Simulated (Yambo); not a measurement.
Quantum ESPRESSO input (PBEsol, PseudoDojo standard norm-conserving files, scalar-relativistic) whose wavefunctions are converted with p2y:

```
&CONTROL
  calculation = 'nscf'
  pseudo_dir = './pseudo'
  outdir = './out'
/
&SYSTEM
  ibrav = 0
  nat = 12
  ntyp = 4
  ecutwfc = 84.0
  ecutrho = 336.0
  occupations = 'fixed'
  force_symmorphic = .true.
  nbnd = 230
/
&ELECTRONS
  conv_thr = 1.2000000000000002e-08
  diago_full_acc = .true.
  diago_thr_init = 1e-08
/
ATOMIC_SPECIES
H 1.0080 H.upf
Li 6.9400 Li.upf
O 15.9990 O.upf
P 30.9738 P.upf
CELL_PARAMETERS angstrom
  4.746920000000  -2.755875000000   0.000000000000
  4.746920000000   2.755875000000   0.000000000000
 -2.118285000000   0.000000000000   6.239731000000
ATOMIC_POSITIONS crystal
H   0.643090000000   0.046690000000   0.415650000000
H   0.356910000000   0.953310000000   0.584350000000
H   0.953310000000   0.356910000000   0.584350000000
H   0.046690000000   0.643090000000   0.415650000000
Li   0.250300000000   0.749700000000   0.000000000000
Li   0.749700000000   0.250300000000   0.000000000000
O   0.916840000000   0.916840000000   0.144300000000
O   0.083160000000   0.083160000000   0.855700000000
O   0.643620000000   0.643620000000   0.157090000000
O   0.356380000000   0.356380000000   0.842910000000
P   0.810460000000   0.810460000000   0.274390000000
P   0.189540000000   0.189540000000   0.725610000000
K_POINTS automatic
1 1 1 0 0 0
```

Yambo's initialisation report on symmetry, reciprocal space, the k grid and the gaps on this mesh:

```
  [02.02] Symmetries
  ==================

  Inversion symmetry    : yes
  Spatial inversion     : yes
  Inversion index       :  3
  K-space Time-reversal : no
  Magnetic symmetries   : no
  Group table correct   : yes
  Symmetries units      :  [cc]

  [02.03] Reciprocal space
  ========================

  nG shells         :  28432
  nG charge         :  114669
  nG WFs            :  14337
  nC WFs            :  14337
  G-vecs. in first 80 shells:  [ Number ]
    1   3   7   9  11  15  19  21  23
    25   29   31   35   39   43   47   49   53
    57   61   63   65   69   71   73   77   79
    83   87   91   93   97   99  103  107  111
   115  119  123  127  131  135  139  143  147
   151  153  157  159  163  165  169  173  177
   179  183  187  189  191  195  199  203  205
   209  213  215  219  221  225  229  233  237
   241  245  249  251  255  259  261  265
  ...
  Shell energy in first 80 shells:  [ mHa ]
     0.0000  141.9712  250.3447  273.5773  288.8409  328.9621  455.6697  542.2561  567.8848
   588.0468  691.5219  727.8016  749.4090  797.4992  869.7728  944.9372  982.8650  985.2612
    1001.38      1016.64      1094.31      1094.88      1129.53      1155.36      1171.20      1270.06      1277.74
    1295.69      1315.85      1338.02      1489.70      1505.06      1611.80      1705.95      1710.67      1717.01
    1718.15      1745.51      1784.57      1822.11      1822.68      1826.16      1883.16      1891.81      1899.00
    1911.27      1931.44      2005.54      2038.29      2147.13      2169.02      2205.01      2217.50      2219.24
    2224.04      2253.10      2268.47      2269.83      2271.54      2308.79      2339.61      2350.55      2352.19
    2400.54      2440.86      2462.20      2585.13      2599.57      2645.42      2659.24      2766.09      2775.30
    2793.63      2896.27      2896.83      2911.21      2951.85      2960.66      2984.29      2997.64
  ...

  [02.04] K-grid lattice
  ======================

  Compatible Grid is   : 0D
  K lattice UC volume  :  0.225152 [a.u.]

  IBZ K-points                                      :  1
  BZ  K-points                                      :  1

  K/Q-points units:
  rlu = crystal or reduced units; cc = cartesian coordinates; iku = interal k-units

  K [1]          [rlu]:  0.000000  0.000000  0.000000
         WF components:  14337

  [02.05] Energies & Occupations
  ==============================

  [X] === General ===
  [X] Electronic Temperature                        :  0.000000  0.000000 [eV K]
  [X] Bosonic    Temperature                        :  0.000000  0.000000 [eV K]
  [X] Finite Temperature mode                       : no
  [X] El. density                                   :  0.26952E+24 [cm-3]
  [X] Fermi Level                                   : -0.750577 [eV]

  [X] === Gaps and Widths ===
  [X] Conduction Band Min                           :  5.479822 [eV]
  [X] Valence Band Max                              :  0.000000 [eV]
  [X] Filled Bands                                  :  22
  [X] Empty Bands                                   :   23  230
  [X] Direct Gap                                    :  5.479822 [eV]
  [X] Direct Gap localized at k                     :  1
```
The gaps are PBEsol values on this mesh alone; only operations without fractional translations are kept.

Geometry of the Materials Project entry, not relaxed at this level.
